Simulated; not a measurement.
## Relaxation of ThOs2B2, step by step

Computed with an electronic-structure code (plane waves, PAW, 420 eV cutoff): PBEsol, scalar-relativistic, no spin polarisation, 4×4×4 k-mesh, Gaussian smearing of 0.05 eV; PAW files: the program's generated set soft_2.

The chain of runs began from a structure of the Materials Project database, expanded in volume; all values here are this work's own. Such entries can be computed or ordered models and not known phases.

```yaml
crystal:
  lattice:
    - [0.0, 4.6849754539, 5.2383133493]
    - [3.4025273962, 0.0, 5.2383133493]
    - [3.4025273962, 4.6849754539, 0.0]
  atoms:
    - { symbol: B, position: [0.31676709, 0.68323291, 0.31676709] }
    - { symbol: B, position: [0.68323291, 0.31676709, 0.68323291] }
    - { symbol: B, position: [0.56676709, 0.93323291, 0.56676709] }
    - { symbol: B, position: [0.93323291, 0.56676709, 0.93323291] }
    - { symbol: Os, position: [0.63742329, 0.63742329, 0.36257671] }
    - { symbol: Os, position: [0.36257671, 0.36257671, 0.63742329] }
    - { symbol: Os, position: [0.61257671, 0.61257671, 0.88742329] }
    - { symbol: Os, position: [0.88742329, 0.88742329, 0.61257671] }
    - { symbol: Th, position: [0.0, 0.0, 0.0] }
    - { symbol: Th, position: [0.25, 0.25, 0.25] }
basis:
  ecutwfc: 420
  ecutrho_ratio: 4
kpoints:
  mp_grid: { grid: [4, 4, 4] }
hamiltonian:
  xc: pbesol
scf:
  occupations: { method: gaussian, width: 0.05 }
output:
  forces: true
  stress: true
  eigenvalues: true
relax:
  f_tol: 0.04
  max_steps: 40
  cell: { stress_tol: 0.4, fix: [volume] }
```

Launched as:
```sh
dft run input.yaml --threads 8 --pin off --max-ram 12288MiB --backend cpu --events-out ev --progress --plain --runs-dir out
```

Positions (Å) and forces (eV/Å) at the first step:

```xyz
10
Lattice="0.000 4.685 5.238 3.403 0.000 5.238 3.403 4.685 0.000" Properties=species:S:1:pos:R:3:forces:R:3 pbc="T T T"
B     3.403    2.968    5.238    0.000    0.223    0.000
B     3.403    6.402    5.238    0.000   -0.223    0.000
B     5.104    5.311    7.857    0.000    0.223    0.000
B     5.104    8.744    7.857    0.000   -0.223    0.000
Os    3.403    4.685    6.678    0.000    0.000   -0.126
Os    3.403    4.685    3.799    0.000    0.000    0.126
Os    5.104    7.027    6.418    0.000    0.000    0.126
Os    5.104    7.027    9.297    0.000    0.000   -0.126
Th    0.000    0.000    0.000    0.000    0.000    0.000
Th    1.701    2.342    2.619    0.000    0.000    0.000
```

Question: Where does the relaxation end?

Answer: After 4 further evaluations the energy is 1.6 meV/atom lower and the largest force component 0.005 eV/Å; space group Fddd. The volume was held, and the pressure there is -20.5 GPa, so this isn't the equilibrium cell.
```xyz
10
Lattice="0.000 4.661 5.273 3.397 0.000 5.273 3.397 4.661 0.000" Properties=species:S:1:pos:R:3 pbc="T T T"
B     3.397    2.977    5.273
B     3.397    6.346    5.273
B     5.096    5.307    7.909
B     5.096    8.677    7.909
Os    3.397    4.661    6.717
Os    3.397    4.661    3.829
Os    5.096    6.992    6.465
Os    5.096    6.992    9.354
Th    0.000    0.000    0.000
Th    1.699    2.331    2.636
```

The course:

```tsv
step	E − E(end) (meV/atom)	largest force component (eV/Å)	P (GPa)	a (Å)	b (Å)	c (Å)	accepted
1	1.59	0.223	-20.87	7.028	6.246	5.790	yes
2	0.43	0.188	-20.58	7.038	6.277	5.764	yes
3	0.06	0.075	-20.49	7.035	6.274	5.767	yes
4	0.00	0.005	-20.52	7.038	6.273	5.768	yes
5	0.00	0.005	-20.52	7.038	6.273	5.768	yes
```

Late in the path the plane-wave basis is renewed for the changed cell, which shifts energy and pressure at the same geometry (Pulay error), so rows before the renewal hold an offset.

Step 4 in full:

```xyz
10
Lattice="0.000 4.661 5.273 3.397 0.000 5.273 3.397 4.661 0.000" Properties=species:S:1:pos:R:3:forces:R:3 pbc="T T T"
B     3.397    2.977    5.273    0.000   -0.005    0.000
B     3.397    6.346    5.273    0.000    0.005    0.000
B     5.096    5.307    7.909    0.000   -0.005    0.000
B     5.096    8.677    7.909    0.000    0.005    0.000
Os    3.397    4.661    6.717    0.000    0.000   -0.005
Os    3.397    4.661    3.829    0.000    0.000    0.005
Os    5.096    6.992    6.465    0.000    0.000    0.005
Os    5.096    6.992    9.354    0.000    0.000   -0.005
Th    0.000    0.000    0.000    0.000    0.000    0.000
Th    1.699    2.331    2.636    0.000    0.000    0.000
```

Run time: 7.4 s on 8 threads of Arm Neoverse V2, on a shared host, peak memory 0.91 GiB.

For elements this heavy, spin–orbit coupling would shift levels and gaps; it isn't included here. The k-mesh is coarse, so small energy differences aren't converged.
